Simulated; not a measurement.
## Varying the input for BaPb

The reference input for the program (plane-wave DFT with PAW):

```yaml
crystal:
  lattice:
    - [2.6939835951, -6.3941090048, 0.0]
    - [2.6939835951, 6.3941090048, 0.0]
    - [0.0, 0.0, 4.89468292]
  atoms:
    - { symbol: Ba, position: [0.86697272, 0.13302728, 0.75] }
    - { symbol: Ba, position: [0.13302728, 0.86697272, 0.25] }
    - { symbol: Pb, position: [0.57702926, 0.42297074, 0.75] }
    - { symbol: Pb, position: [0.42297074, 0.57702926, 0.25] }
basis:
  ecutwfc: 420
kpoints:
  mp_grid: { grid: [4, 4, 4] }
hamiltonian:
  xc: pbe
scf:
  occupations: { method: gaussian, width: 0.1 }
output:
  forces: true
  stress: true
  eigenvalues: true
```

Command:

```bash
dft run input.yaml --threads 1 --pin off --max-ram 1331MiB --backend cpu --events-out ev --progress --plain --runs-dir out
```

The run converges in 6 SCF iterations on 21 irreducible k-points: pressure 0.34 GPa, largest force 0.050 eV/Å, no gap.

Settings here are deliberately varied, not converged. Each trial's input is given as a difference from the reference's; energies are extrapolated to zero smearing where there is one, and pressure is positive in compression.

Question: Trial 1:

```diff
 kpoints:
-  mp_grid: { grid: [4, 4, 4] }
+  mp_grid: { grid: [1, 5, 3] }
 scf:
+  max_iter: 100
```

What does the program give?

Answer: The run converges in 7 SCF iterations on 6 irreducible k-points: energy 22.4 meV per atom above the reference, pressure -0.10 GPa, largest force 0.416 eV/Å, no gap. It warns that the mesh lowers the symmetry.

Question: Trial 2:

```diff
-basis:
-  ecutwfc: 420
+basis: {}
 scf:
+  max_iter: 58
+relax:
+  adjacent_minimum: "off"
+  f_tol: 0.02
+elastic: {}
```

What does the program give?

Answer: The program refuses the input:

```text
Error: YAML parse error: relax, elastic: an input makes one kind of run: give each of these sections an input of its own (the manual's quickstart, § A run on a saved structure, says how one follows another)
```

Next try, with these keys changed back:

```diff
-relax:
-  adjacent_minimum: "off"
-  f_tol: 0.02
-elastic: {}
```

The run converges in 6 SCF iterations on 21 irreducible k-points: the reference's energy to 0.01 meV per atom, pressure 0.34 GPa, largest force 0.050 eV/Å, no gap.

Question: Trial 3 (origin moved):

```diff
 crystal:
   atoms:
-    - { symbol: Ba, position: [0.86697272, 0.13302728, 0.75] }
-    - { symbol: Ba, position: [0.13302728, 0.86697272, 0.25] }
-    - { symbol: Pb, position: [0.57702926, 0.42297074, 0.75] }
-    - { symbol: Pb, position: [0.42297074, 0.57702926, 0.25] }
+    - { symbol: Ba, position: [1.84997272, 0.51502728, 0.847] }
+    - { symbol: Ba, position: [1.11602728, 1.24897272, 0.347] }
+    - { symbol: Pb, position: [1.56002926, 0.80497074, 0.847] }
+    - { symbol: Pb, position: [1.40597074, 0.95902926, 0.347] }
 kpoints:
-  mp_grid: { grid: [4, 4, 4] }
+  mp_grid: { kspacing: 0.81 }
 hamiltonian:
-  xc: pbe
+  xc: revpbe
 scf:
+  mixing: { beta: 0.072 }
+  initial_density: { chi_scale: 0, normalization: atom }
+  eigensolver: { kind: davidson }
+  max_iter: 64
```

How does this run end?

Answer: The run converges in 12 SCF iterations on 6 irreducible k-points: pressure 0.90 GPa, largest force 0.493 eV/Å. Forces of revPBE on these PAW sets can be off by 10 %.

Question: Trial 4:

```diff
 basis:
+  xc_grid: 1
 kpoints:
-  mp_grid: { grid: [4, 4, 4] }
+  mp_grid: { kspacing: 1.3 }
 hamiltonian:
+  dispersion: d3bj
 scf:
+  max_iter: 40
```

How does this run end?

Answer: The run converges in 8 SCF iterations on 1 irreducible k-point: pressure 0.43 GPa, largest force 3.118 eV/Å, gap on the sampled k-points 0.54 eV (the reference is a metal, so it comes from the sampling or the changed settings).

Wall time of the runs with 4 atoms in the input, where recorded: PBE+D3(BJ) single point, 2.5 s; revPBE single point, 8.4 s; PBE single point (3 runs), 6.2 to 14 s each. They ran on one thread (processor not recorded). Each time covers all that its run computed. The program was a development build.
